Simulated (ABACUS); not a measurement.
Band structure of SiC (P6_3mc, 16 atoms in the cell; from Materials Project mp-567505).

```yaml
crystal:
  lattice:
    - [3.07718, 0.00000, 0.00000]
    - [-1.53859, 2.66492, 0.00000]
    - [0.00000, 0.00000, 20.12563]
  atoms:
    - { symbol: Si, position: [0.33333, 0.66667, 0.87520] }
    - { symbol: Si, position: [0.66667, 0.33333, 0.37520] }
    - { symbol: Si, position: [0.33333, 0.66667, 0.62499] }
    - { symbol: Si, position: [0.66667, 0.33333, 0.12499] }
    - { symbol: Si, position: [0.00000, 0.00000, 0.00009] }
    - { symbol: Si, position: [0.00000, 0.00000, 0.50009] }
    - { symbol: Si, position: [0.66667, 0.33333, 0.75010] }
    - { symbol: Si, position: [0.33333, 0.66667, 0.25010] }
    - { symbol: C, position: [0.33333, 0.66667, 0.34413] }
    - { symbol: C, position: [0.66667, 0.33333, 0.84413] }
    - { symbol: C, position: [0.66667, 0.33333, 0.21872] }
    - { symbol: C, position: [0.33333, 0.66667, 0.71872] }
    - { symbol: C, position: [0.00000, 0.00000, 0.59385] }
    - { symbol: C, position: [0.00000, 0.00000, 0.09385] }
    - { symbol: C, position: [0.33333, 0.66667, 0.96893] }
    - { symbol: C, position: [0.66667, 0.33333, 0.46893] }
```

Method: PBE, numerical atomic orbitals TZP (confined pseudo-atomic orbitals; energy shift 0.01 Ry), PseudoDojo 0.5 standard norm-conserving PBE (tails mended) pseudopotentials run with ABACUS 3.10.1.

Settings: basis = TZP numerical atomic orbitals, energy shift 0.01 Ry; KPT = Gamma 12 12 2 0 0 0; basis_type = lcao; ecutwfc = 100 Ry; smearing_method = fixed; potentials = PseudoDojo 0.5 standard norm-conserving PBE (tails mended); symmetry = 1; symmetry_prec = 1e-05; nbands = 38; ks_solver = genelpa; scf_nmax = 100; scf_thr = 1.0e-07; mixing_type = pulay; mixing_beta = 0.4.

The atom-centred basis is finite, which shifts total energies, pressures, gaps and forces against plane waves. The structure comes from a collection of computed structures, made at another level of theory; the collection holds predicted forms beside known ones.

**Question.** Predict the gap along the standard path and the places of the band edges.

**Answer.** The gap along the path is 1.76 eV, from Γ to M; the smallest direct gap on it is 2.87 eV.

Points are given in units of this cell's reciprocal vectors. Levels in eV from the top of the valence band on the SCF mesh, bands 29 to 33:
```
point                   29     30     31     32    33
-------------------  -----  -----  -----  -----  ----
Γ (0 0 0)            -0.18  -0.02   0.00   0.00  5.33
M (0.5 0 0)          -1.55  -1.52  -1.42  -1.11  1.76
K (0.333 0.333 0)    -2.51  -2.44  -2.18  -2.18  3.28
A (0 0 0.5)          -0.06  -0.06  -0.06  -0.06  5.36
L (0.5 0 0.5)        -1.64  -1.64  -1.23  -1.23  1.88
H (0.333 0.333 0.5)  -2.64  -2.64  -2.03  -2.03  3.59
```

Higher empty bands are left out: an atom-centred basis made for the valence describes them poorly.

The atomic orbitals were generated for these runs; they are not ABACUS's published sets and were checked against plane waves on a few crystals only.

“Tails mended”: in these copies of the files the far tail of each local potential was reset to the Coulomb form.
